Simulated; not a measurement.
# Review of an SCF result for Rb$_{2}$Lu$_{3}$CrS$_{6}$

Rb$_{2}$Lu$_{3}$CrS$_{6}$ is taken as a small unrelaxed cell with one substitutional d or f atom, 12 atoms in the cell. One Rb of COD entry 4030790 is replaced by Cr, with no charge compensation.

Computed with an electronic-structure code, DFT, r2SCAN, PAW, plane waves, scalar-relativistic.

```yaml
crystal:
  lattice:
    - [1.9954984, 1.15210154, 7.61267]
    - [-5.9864952, 3.45630462, 22.83801]
    - [0.0, -2.30420308, 7.61267]
  atoms:
    - { symbol: Lu, position: [0.5, 0.16666667, 0.5] }
    - { symbol: Lu, position: [0.5, 0.5, 0.5] }
    - { symbol: Lu, position: [0.5, 0.83333333, 0.5] }
    - { symbol: S, position: [0.2303, 0.07676667, 0.2303] }
    - { symbol: S, position: [0.2303, 0.4101, 0.2303] }
    - { symbol: S, position: [0.2303, 0.74343333, 0.2303] }
    - { symbol: S, position: [0.7697, 0.25656667, 0.7697] }
    - { symbol: S, position: [0.7697, 0.5899, 0.7697] }
    - { symbol: S, position: [0.7697, 0.92323333, 0.7697] }
    - { symbol: Rb, position: [0.0, 0.0, 0.0] }
    - { symbol: Rb, position: [0.0, 0.33333333, 0.0] }
    - { symbol: Cr, position: [0.0, 0.66666667, 0.0], spin: 3.0 }
  symmetry: { detect: false, time_reversal: true }
magnetization:
  spin_polarized: true
hamiltonian:
  xc: r2scan
  pseudopotentials: { kind: paw }
basis:
  ecutwfc: 500
kpoints:
  mp_grid: { grid: [3, 1, 3] }
scf:
  occupations: { method: gaussian, width: 0.01 }
  lower_state_search: "off"
output:
  forces: true
  stress: true
  write_density: true
  write_potential: true
  elf: true
  volumetric_format: npy
```

Command:
```sh
dft run input.yaml --threads 4 --pin off --max-ram 9216MiB --backend cpu --events-out ev --progress --plain --runs-dir out
```

It took 69 s on 4 threads of Arm Neoverse V1, on a shared host, peak memory 1.7 GiB.

The end of the output:

```
SCF converged after 17 iterations
Magnetization: 5.0000 μB (74.0000 up, 69.0000 down)
Absolute magnetization: 5.0699 μB (∫|ρ↑−ρ↓|, with the PAW one-centre terms)
Spin contamination: 0.0191 ħ² per cell (⟨S²⟩ above its minimum at these occupations)
Per-site moments (μB) at R_I (Å): [(0.0030, 1.1237), (0.0045, 1.1237), (0.0045, 1.1237), (1.2149e-7, 1.1237), (-0.0036, 1.1237), (-0.0029, 1.1237), (1.1496e-7, 1.1237), (-0.0029, 1.1237), (-0.0036, 1.1237), (0.0042, 1.3585), (0.0042, 1.3585), (4.5858, 1.3585)]
Free energy (F): -59626.014546 eV
Harris-Foulkes:  -59626.014546 eV  (|F-HF|=5.47e-8)
Internal energy: -59626.014546 eV  (E = F + TS)
E sigma→0 (E₀):  -59626.014546 eV
Fermi energy:    8.147750 eV
--- Forces (eV/Å), atoms counted from 1 ---
  atom   1  Lu     0.00000014    -0.00000009    -0.00000034
  atom   2  Lu     0.08027769    -0.04634837     0.04339534
  atom   3  Lu    -0.08027788     0.04634854    -0.04339500
  atom   4  S      0.01688947    -0.00975468    -0.24337477
  atom   5  S     -0.32142989     0.18557319     0.10348825
  atom   6  S      0.28415609    -0.16405964     0.43972681
  atom   7  S     -0.01688898     0.00975441     0.24337396
  atom   8  S     -0.28415626     0.16405975    -0.43972689
  atom   9  S      0.32142966    -0.18557306    -0.10348784
  atom  10  Rb     0.12093274    -0.06982094    -0.00019711
  atom  11  Rb    -0.12093282     0.06982098     0.00019750
  atom  12  Cr     0.00000002     0.00000003     0.00000013
--- Stress (GPa, compression-positive) ---
       -1.867881      -0.043979       0.043929
       -0.043979      -1.918664      -0.025360
        0.043929      -0.025360      -3.214232
  P = ⅓ Tr σ = -2.3336 GPa (-23.336 kbar)
```

The mesh is coarse, so energy differences (and at times their sign) aren't converged.

Gaps of semilocal functionals run low against measured ones. With one magnetic atom in the cell its copies can only be parallel; orders in a larger cell may lie lower.

Site moments are taken inside atomic spheres and don't add up to the total.

Problem. Has the SCF ended in the lowest solution? If not, by how much is it too high?

Solution. As far as the runs go, yes: it is the lowest of 2 states reached by 10 converged runs, and the next lies 357 meV/atom higher (non-magnetic (no spin polarisation), no gap on the k-mesh). That doesn't prove a ground state. Only collinear orders within this cell were tried; the true ground state may need a larger cell.
